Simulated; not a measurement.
The cell whose phonons are given is a generated cell of TiTe2: the first start was made by placing the elements on the sites of a structure type, and the end was not matched to a known phase here, so it may be hypothetical. Known forms of TiTe2 include space group No. 164.

Phonons of a relaxed structure of TiTe2 by density-functional perturbation theory (low response-accuracy setting, no LO–TO term) at Γ, X (½, 0, 0), Y (0, ½, 0) and S (½, ½, 0), in units of the primitive reciprocal vectors; no point with a component along the short c axis was sampled. These are PBEsol (plane waves to 420 eV, PAW, scalar-relativistic) values and carry that method's errors. Γ-centred k-mesh 6×6×10, Fermi–Dirac smearing 0.05 eV. The values are rounded to 5 cm⁻¹; in metals and narrow-gap cells they move by 10 % and more with mesh and smearing.

```
TiTe2
1.0
    6.05130     0.00000     0.00000
    0.00000     6.96246     0.00000
    0.00000     0.00000     3.61555
Ti Te
2 4
Cartesian
  3.02565   3.48123   1.80778
  0.00000   0.00000   0.00000
  4.34104   5.91415   1.80778
  1.31539   4.52955   0.00000
  4.73591   2.43292   0.00000
  1.71026   1.04831   1.80778
```

Space group Pnnm (No. 58), AFLOW prototype AB2_oP6_58_a_g (as in Fe2C).

Task: Is this structure dynamically stable at those wavevectors?

Result: No instability shows at these points (nothing beyond 15i cm⁻¹, the threshold used here). Other wavevectors were not sampled, so this does not prove stability.

Task: Give the phonon wavenumbers.

Result: 
```csv
q,wavenumbers (cm⁻¹; i marks imaginary)
Γ,"0 (×3), 70, 75, 80, 90 (×2), 95, 100, 130, 140, 145, 165, 215, 225, 280, 290"
"X (½, 0, 0)","55 (×2), 60 (×2), 80 (×2), 100 (×4), 135 (×2), 165 (×2), 220 (×2), 275 (×2)"
"Y (0, ½, 0)","50 (×2), 55 (×2), 75 (×2), 100 (×2), 105 (×2), 135 (×2), 160 (×2), 220 (×2), 285 (×2)"
"S (½, ½, 0)","55 (×2), 65 (×2), 70 (×2), 80 (×2), 100 (×2), 150 (×2), 155 (×2), 210 (×2), 280 (×2)"
```

No spin polarisation in the result.
